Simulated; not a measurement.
Input:

Input:
```yaml
crystal:
  lattice:
    - [3.82, 0.0, 0.0]
    - [0.0, 3.82, 0.0]
    - [0.0, 0.0, 3.82]
  atoms:
    - { symbol: Nb, position: [0.5, 0.5, 0.5], spin: 1.0 }
    - { symbol: O, position: [0.0, 0.5, 0.5], spin: 0.0 }
    - { symbol: O, position: [0.5, 0.0, 0.5], spin: 0.0 }
    - { symbol: O, position: [0.5, 0.5, 0.0], spin: 0.0 }
    - { symbol: H, position: [0.0, 0.5, 0.243455], spin: 0.0 }
kpoints:
  mp_grid: { grid: [6, 6, 6] }
hamiltonian:
  xc: r2scan
  pseudopotentials: { paw: { folder: ./paw }, kind: paw }
magnetization: { spin_polarized: true }
scf:
  occupations: { method: gaussian, width: 0.05 }
relax:
  f_tol: 0.02
  max_steps: 150
  cell: {}
output: { eigenvalues: true, populations: true }
```

Output (shortened):

```
Pseudopotential: Nb, paw, valence charge 13
Pseudopotential: O, paw, valence charge 6
Pseudopotential: H, paw, valence charge 1
Functional definition: r2SCAN
Crystal: 5 atoms, lattice volume = 55.743 Å³
Basis set: ecut = 500 eV, 1365 PW (Γ), exchange–correlation on 120×120×120 points (64 copies of the dense FFT grid, shifted against one another)
Bands: 22, of which v1, the nominal top of the filled ones, is band 16 counted from 1 (15 counted from 0)
Symmetry: 4 space group operations
Space group: Pmm2 (ITA 25), of the structure as read, at distance tolerance 3.8e-5 Å
k-points: 64 of 216 (time reversal used)
Starting moments: Σ|m| = 1 μB on 1 of 5 sites
Mixer restart at iter 1: flushing history
spin=Collinear: Resta preconditioning applied to the charge; magnetization (m = ρ↑ − ρ↓) channel mixes plain (no charge-response kernel on spin).
Mixer restart at iter 5: flushing history
WARN: the starting moments were not kept: the SCF closed with an absolute magnetisation of 5.1e-6 μB, where they sum to 1 μB in size (1 site) …
SCF 1 converged in 17 iterations: F = -6287.517712 eV  dr2 = 9.49e-11
relax step   1: F+E_penalty+E_count = -6287.51771194 eV  Δ(F+E_penalty+E_count) = +0.000e0 eV  max|allowed force component| = 1.348e0 eV/Å  Δτ_max = 0.0000 Å  P = +26.552 GPa  Ω = 55.743 Å³  (17 SCF iters, dr2 threshold 1.00e-7 eV, accepted)
Crystal: 5 atoms, lattice volume = 59.961 Å³
Basis set: ecut = 500 eV, 1527 PW (Γ), exchange–correlation on 120×120×120 points (64 copies of the dense FFT grid, shifted against one another)
Starting moments: Σ|m| = 1 μB on 1 of 5 sites; this step starts from the density that it was given
spin=Collinear: Resta preconditioning applied to the charge; magnetization (m = ρ↑ − ρ↓) channel mixes plain (no charge-response kernel on spin).
the starting moments were not kept: the SCF closed with an absolute magnetisation of 1.2e-5 μB, where they sum to 1 μB in size (1 site) …
SCF 2 converged in 13 iterations: F = -6288.264519 eV  dr2 = 1.64e-9
relax step   2: F+E_penalty+E_count = -6288.26451879 eV  Δ(F+E_penalty+E_count) = -7.468e-1 eV  max|allowed force component| = 1.330e0 eV/Å  Δτ_max = 0.0377 Å  P = +8.282 GPa  Ω = 59.961 Å³  energy of the carried Pulay correction = -2.833e-3 eV  (13 SCF …
Crystal: 5 atoms, lattice volume = 62.337 Å³
Basis set: ecut = 500 eV, 1579 PW (Γ), exchange–correlation on 120×120×120 points (64 copies of the dense FFT grid, shifted against one another)
spin=Collinear: Resta preconditioning applied to the charge; magnetization (m = ρ↑ − ρ↓) channel mixes plain (no charge-response kernel on spin).
the starting moments were not kept: the SCF closed with an absolute magnetisation of 4.1e-6 μB, where they sum to 1 μB in size (1 site) …
SCF 3 converged in 12 iterations: F = -6288.524197 eV  dr2 = 6.17e-8
relax step   3: F+E_penalty+E_count = -6288.52419654 eV  Δ(F+E_penalty+E_count) = -2.597e-1 eV  max|allowed force component| = 1.133e0 eV/Å  Δτ_max = 0.0968 Å  P = +0.595 GPa  Ω = 62.337 Å³  energy of the carried Pulay correction = -4.339e-3 eV  (12 SCF …
Crystal: 5 atoms, lattice volume = 62.199 Å³
spin=Collinear: Resta preconditioning applied to the charge; magnetization (m = ρ↑ − ρ↓) channel mixes plain (no charge-response kernel on spin).
the starting moments were not kept: the SCF closed with an absolute magnetisation of 4.7e-6 μB, where they sum to 1 μB in size (1 site) …
SCF 4 converged in 11 iterations: F = -6288.600219 eV  dr2 = 1.24e-8
relax step   4: F+E_penalty+E_count = -6288.60021888 eV  Δ(F+E_penalty+E_count) = -7.602e-2 eV  max|allowed force component| = 1.133e0 eV/Å  Δτ_max = 0.0476 Å  P = +1.462 GPa  Ω = 62.199 Å³  energy of the carried Pulay correction = -4.253e-3 eV  (11 SCF …
Crystal: 5 atoms, lattice volume = 62.125 Å³
spin=Collinear: Resta preconditioning applied to the charge; magnetization (m = ρ↑ − ρ↓) channel mixes plain (no charge-response kernel on spin).
the starting moments were not kept: the SCF closed with an absolute magnetisation of 7.4e-6 μB, where they sum to 1 μB in size (1 site) …
SCF 5 converged in 12 iterations: F = -6288.032827 eV  dr2 = 2.51e-8
relax step   5: F+E_penalty+E_count = -6288.03282694 eV  Δ(F+E_penalty+E_count) = +5.674e-1 eV  max|allowed force component| = 8.532e0 eV/Å  Δτ_max = 0.1952 Å  P = +13.072 GPa  Ω = 62.125 Å³  energy of the carried Pulay correction = -4.207e-3 eV  (12 SCF …
Crystal: 5 atoms, lattice volume = 63.090 Å³
Basis set: ecut = 500 eV, 1595 PW (Γ), exchange–correlation on 120×120×120 points (64 copies of the dense FFT grid, shifted against one another)
spin=Collinear: Resta preconditioning applied to the charge; magnetization (m = ρ↑ − ρ↓) channel mixes plain (no charge-response kernel on spin).
the starting moments were not kept: the SCF closed with an absolute magnetisation of 3.1e-7 μB, where they sum to 1 μB in size (1 site) …
SCF 6 converged in 18 iterations: F = -6288.653099 eV  dr2 = 9.69e-12
relax step   6: F+E_penalty+E_count = -6288.65309895 eV  Δ(F+E_penalty+E_count) = -5.288e-2 eV  max|allowed force component| = 9.043e-1 eV/Å  Δτ_max = 0.0360 Å  P = -0.564 GPa  Ω = 63.090 Å³  energy of the carried Pulay correction = -4.804e-3 eV  (18 SCF iters, accepted)
Crystal: 5 atoms, lattice volume = 63.092 Å³
Basis set: ecut = 500 eV, 1621 PW (Γ), exchange–correlation on 120×120×120 points (64 copies of the dense FFT grid, shifted against one another)
spin=Collinear: Resta preconditioning applied to the charge; magnetization (m = ρ↑ − ρ↓) channel mixes plain (no charge-response kernel on spin).
the starting moments were not kept: the SCF closed with an absolute magnetisation of 5.5e-6 μB, where they sum to 1 μB in size (1 site) …
SCF 7 converged in 11 iterations: F = -6288.713760 eV  dr2 = 1.69e-8
relax step   7: F+E_penalty+E_count = -6288.71376039 eV  Δ(F+E_penalty+E_count) = -6.066e-2 eV  max|allowed force component| = 2.778e-1 eV/Å  Δτ_max = 0.1000 Å  P = +0.725 GPa  Ω = 63.092 Å³  energy of the carried Pulay correction = -4.805e-3 eV  (11 SCF …
Crystal: 5 atoms, lattice volume = 63.777 Å³
Basis set: ecut = 500 eV, 1637 PW (Γ), exchange–correlation on 120×120×120 points (64 copies of the dense FFT grid, shifted against one another)
spin=Collinear: Resta preconditioning applied to the charge; magnetization (m = ρ↑ − ρ↓) channel mixes plain (no charge-response kernel on spin).
the starting moments were not kept: the SCF closed with an absolute magnetisation of 8.8e-6 μB, where they sum to 1 μB in size (1 site) …
SCF 8 converged in 10 iterations: F = -6288.718828 eV  dr2 = 1.74e-8
relax step   8: F+E_penalty+E_count = -6288.71882827 eV  Δ(F+E_penalty+E_count) = -5.068e-3 eV  max|allowed force component| = 1.442e-1 eV/Å  Δτ_max = 0.0212 Å  P = -0.058 GPa  Ω = 63.777 Å³  energy of the carried Pulay correction = -5.224e-3 eV  (10 SCF …
Crystal: 5 atoms, lattice volume = 63.585 Å³
spin=Collinear: Resta preconditioning applied to the charge; magnetization (m = ρ↑ − ρ↓) channel mixes plain (no charge-response kernel on spin).
the starting moments were not kept: the SCF closed with an absolute magnetisation of 7.8e-6 μB, where they sum to 1 μB in size (1 site) …
SCF 9 converged in 9 iterations: F = -6288.720278 eV  dr2 = 1.06e-8
relax step   9: F+E_penalty+E_count = -6288.72027751 eV  Δ(F+E_penalty+E_count) = -1.449e-3 eV  max|allowed force component| = 3.906e-2 eV/Å  Δτ_max = 0.0160 Å  P = +0.187 GPa  Ω = 63.585 Å³  energy of the carried Pulay correction = -5.107e-3 eV  (9 SCF …
Crystal: 5 atoms, lattice volume = 63.690 Å³
spin=Collinear: Resta preconditioning applied to the charge; magnetization (m = ρ↑ − ρ↓) channel mixes plain (no charge-response kernel on spin).
the starting moments were not kept: the SCF closed with an absolute magnetisation of 3.3e-6 μB, where they sum to 1 μB in size (1 site) …
SCF 10 converged in 9 iterations: F = -6288.720296 eV  dr2 = 1.10e-8
relax step  10: F+E_penalty+E_count = -6288.72029622 eV  Δ(F+E_penalty+E_count) = -1.871e-5 eV  max|allowed force component| = 3.759e-2 eV/Å  Δτ_max = 0.0043 Å  P = -0.146 GPa  Ω = 63.690 Å³  energy of the carried Pulay correction = -5.171e-3 eV  (9 SCF …
Crystal: 5 atoms, lattice volume = 63.655 Å³
spin=Collinear: Resta preconditioning applied to the charge; magnetization (m = ρ↑ − ρ↓) channel mixes plain (no charge-response kernel on spin).
the starting moments were not kept: the SCF closed with an absolute magnetisation of 1.8e-6 μB, where they sum to 1 μB in size (1 site) …
SCF 11 converged in 8 iterations: F = -6288.720398 eV  dr2 = 1.72e-8
relax step  11: F+E_penalty+E_count = -6288.72039817 eV  Δ(F+E_penalty+E_count) = -1.019e-4 eV  max|allowed force component| = 9.306e-3 eV/Å  Δτ_max = 0.0026 Å  P = +0.010 GPa  Ω = 63.655 Å³  energy of the carried Pulay correction = -5.150e-3 eV  (8 SCF …
Crystal: 5 atoms, lattice volume = 63.655 Å³
spin=Collinear: Resta preconditioning applied to the charge; magnetization (m = ρ↑ − ρ↓) channel mixes plain (no charge-response kernel on spin).
the starting moments were not kept: the SCF closed with an absolute magnetisation of 2.6e-8 μB, where they sum to 1 μB in size (1 site) …
SCF 12 converged in 10 iterations: F = -6288.725102 eV  dr2 = 3.46e-11
relax step  12: F+E_penalty+E_count = -6288.72510154 eV  Δ(F+E_penalty+E_count) = -4.703e-3 eV  max|allowed force component| = 6.807e-3 eV/Å  Δτ_max = 0.0000 Å  P = +0.000 GPa  Ω = 63.655 Å³  stress off target by 8.48e-3 GPa  SCF on the basis re-selected at …
the relaxation's final electronic state is not compared with the one that a single-point calculation of its input finds at the relaxed geometry …
SCF converged after 10 iterations
Stability not checked (another_mixer)
Magnetization: 0.0000 μB (16.0000 up, 16.0000 down)
Absolute magnetization: 0.0000 μB (∫|ρ↑−ρ↓|, with the PAW one-centre terms)
Spin contamination: 0.0000 ħ² per cell (⟨S²⟩ above its minimum at these occupations)
Per-site moments (μB) at R_I (Å): [(3.1328349098039747e-9, 0.7322146456359009), (-7.001932605414678e-10, 0.4005201615381261), (-6.163701662773036e-9, 0.7955468206084553), (-5.264780955239274e-9, 0.7322146456359009), (1.641378591952193e-10, 0.4005201615381261)]…
Free energy (F): -6288.725102 eV
Harris-Foulkes:  -6288.725102 eV  (|F-HF|=2.00e-11)
Internal energy: -6288.725102 eV  (E = F + TS)
E sigma→0 (E₀):  -6288.725102 eV
Fermi energy:    5.514148 eV
--- Per-component energies (eV) ---
  E_band       = -334.008925
  E_kinetic    = 893.202085
  E_local      = -2697.815346  (includes V_loc(G=0)·N_el)
  E_nonlocal   = 244.774885
  E_hartree    = 992.374878
  E_xc         = -381.008822
  E_vxc        = -541.501574  (∫ρ·V_xc dr)
  E_paw        = -3592.215638  (= ΣΔE_a)
  E_vpaw       = -252.416445  (= ΣTr[D̂ρ^β])
  E_aug_tail   = 0.000795  (compensation charges beyond the density's cutoff)
  E_vtau       = 34.996944  (kinetic-family band-sum trace: ∫τ·v_τ [+ j·A + Jᵃ·Aᵃ] dr)
  E_ewald      = -1747.749684
  E_core_change = -0.288254  (= ΣΔE_core)
  E_smearing   =  0.000000  (= −TS)
  E_closure    =  0.000000  (closes the sum)
  Σ components = -6288.725102   (vs F -6288.725102, Δ=0.00e0)
--- Forces (eV/Å), atoms counted from 1 ---
  atom   1  Nb     0.00000000     0.00000000    -0.00678768
  atom   2  O      0.00000000     0.00000000    -0.00346120
  atom   3  O      0.00000000     0.00000000    -0.00028621
  atom   4  O      0.00000000     0.00000000     0.00551210
  atom   5  H      0.00000000     0.00000000     0.00511738
  max |Σ_I F_I| component: 9.44e-5 eV/Å
--- Stress (GPa, compression-positive) ---
       -0.007016       0.000000       0.000000
        0.000000       0.000015       0.000000
        0.000000       0.000000       0.008475
  P = ⅓ Tr σ = 0.0005 GPa (0.005 kbar)
--- Band table (eV; the first three rows and the last of 128) ---
  k-point 0 ↑: bands = ["-52.2676", "-27.8694", "-27.6240", "-27.5398", "-16.0679", "-13.6423", "-13.3484", "-2.2354", "0.5086", "1.6929", "2.0575", "2.3413", "2.4577", "3.1100", "3.1563", "3.4438", "6.5832", "8.0669", "8.3978", "8.8901", "10.6438", "11.3596"]…
  k-point 1 ↑: bands = ["-52.2672", "-27.8991", "-27.6230", "-27.5388", "-16.0500", "-13.5682", "-13.2138", "-2.3571", "0.3249", "1.4313", "1.4924", "2.1268", "2.3695", "3.1250", "3.3388", "3.4500", "6.5941", "8.4171", "8.7331", "9.2154", "10.8668", "12.1619"]…
  k-point 2 ↑: bands = ["-52.2664", "-27.9577", "-27.6208", "-27.5368", "-16.0177", "-13.5153", "-12.8115", "-2.6345", "0.0149", "0.0498", "1.1363", "2.2243", "2.3223", "3.0089", "3.4613", "3.5412", "6.6162", "9.1501", "9.4339", "9.8593", "11.3690", "13.4510"]…
  k-point 63 ↓: bands = ["-52.2605", "-27.9682", "-27.7651", "-27.7289", "-15.4818", "-12.5396", "-12.0108", "-2.4829", "-1.3192", "-0.7844", "-0.4434", "-0.1525", "0.1078", "1.9105", "3.8409", "4.4445", "8.9807", "9.7627", "10.4812", "12.8456", "13.0983", "15.2672"]
--- Relaxed structure (11 steps of the walk, 10 accepted, 1 SCFs on fresh bases) ---
  F+E_penalty+E_count = -6288.72510154 eV   max|allowed force component| = 6.807e-3 eV/Å   (the final SCF, on the basis selected at the relaxed cell)
  cell:  # Å, volume = 63.6554 Å³
    - [4.1014472425740784, 0.0, 0.0]
    - [0.0, 3.8166667688210407, 0.0]
    - [0.0, 0.0, 4.066437969232946]
  atoms:
    - { symbol: Nb, position: [0.5, 0.5, 0.5646501132252079] }
    - { symbol: O, position: [0.0, 0.5, 0.460167370455108] }
    - { symbol: O, position: [0.5, 0.0, 0.49607747605274743] }
    - { symbol: O, position: [0.5, 0.5, 0.0011662536489643084] }
    - { symbol: H, position: [0.0, 0.5, 0.22139378661797243] }
--- Löwdin populations: 5 sites ---
  site symbol       q [e]    m [muB]
     0     Nb     11.3118     0.0000
     1      O      6.6737     0.0000
     2      O      6.6373     0.0000
     3      O      6.5912     0.0000
     4      H      0.5884     0.0000
  spilling = 0.006175 (of n_electrons = 32.000000)
```

Cost: around 11 core-minutes (rough) on shared cores.

The start of the workflow was typed in or built on a structure type; neither database checked (COD, Materials Project) lists it. Its standing as an ambient phase is unchecked. The cell was relaxed with r²SCAN under the symmetry of its start; its stability against distortions is not shown here. The workflow began spin-polarised and lost its moments. That is expected: niobium is formally Nb⁵⁺ (d⁰) here, a closed shell with no moment to order. Scalar-relativistic: spin–orbit coupling is off unless named, which matters more the heavier the elements.

Potentials: the earlier of the program's two PAW sets. The files were generated under PBE; for other functionals the program regenerates the frozen cores, and for LDA and PBEsol the local potential too.

The program is a plane-wave DFT code.
